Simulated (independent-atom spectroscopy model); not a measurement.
**Er₄CdPd: electron backscattering and penetration**

Material: Er₄CdPd, density 9.599 g/cm³ (from a DFT-relaxed cell). Monte Carlo simulation with 6000 electron tracks, free-atom Dirac elastic cross sections and the Joy-Luo stopping power; no straggling, secondaries or channelling.

Beam tilt 0° from the normal.

```
beam (keV)  backscatter coefficient  mean exit energy / beam energy  depth holding 99 % of tracks (nm)  median deposition depth (nm)  radius holding 90 % of exits (nm)
        15                     0.44                            0.75                                650                           190                                340
        25                     0.46                            0.76                               1500                           420                                740
        30                     0.45                            0.76                               1900                           560                               1000
```

Run: 2.0 s of CPU time on 1 thread of Intel(R) Xeon(R) Processor @ 2.60GHz (shared host), peak memory 0.87 GiB.
